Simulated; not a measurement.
Computed properties of Li3BrO

Li₃BrO:
Space group Pm-3m (No. 221); a = 3.9869 Å, b = 3.9869 Å, c = 3.9869 Å, α = 90.00°, β = 90.00°, γ = 90.00°

| atom | site | symmetry | x | y | z |
|---|---|---|---|---|---|
| Li | 3d | 4/mm.m | 0.0000 | 0.0000 | 0.5000 |
| Br | 1b | m-3m | 0.5000 | 0.5000 | 0.5000 |
| O | 1a | m-3m | 0.0000 | 0.0000 | 0.0000 |

Space group Pm-3m (No. 221), anti-perovskite; conventional cell a = b = c = 3.987 Å, α = β = γ = 90.00°.

Method: PBE in a plane-wave PAW code. Structure relaxed to zero pressure with the same functional. Other levels are named where they apply.

**Cell and energy**

```yaml
volume_per_atom: 12.68 Å³
density: 3.06 g/cm³
Formation energy from the elements (no fitted shifts): -1.69 eV/atom
```

**Electronic structure**

```yaml
band_gap: 4.40 eV (smallest direct gap 4.40 eV)
valence_band_maximum: at M
conduction_band_minimum: at Γ
electron_effective_mass: 0.43 mₑ (isotropic)
```

**Mechanics**

```yaml
Bulk modulus (Birch–Murnaghan fit): 49.1 GPa
Pressure derivative B′: 4.0
```

The first step of the workflow began from a Materials Project structure, measured or hypothetical; the Crystallography Open Database files this formula in space group No. 221, but the cells were not matched. Its standing as an ambient phase is unchecked. Symmetry was held in the PBE relaxation; its stability against distortions is not shown here. The references are the lowest solids computed at this level, not always the standard phases (solids in place of the gases). Spin–orbit coupling is left out wherever it is not named.

Potentials: the later of the program's two PAW sets.
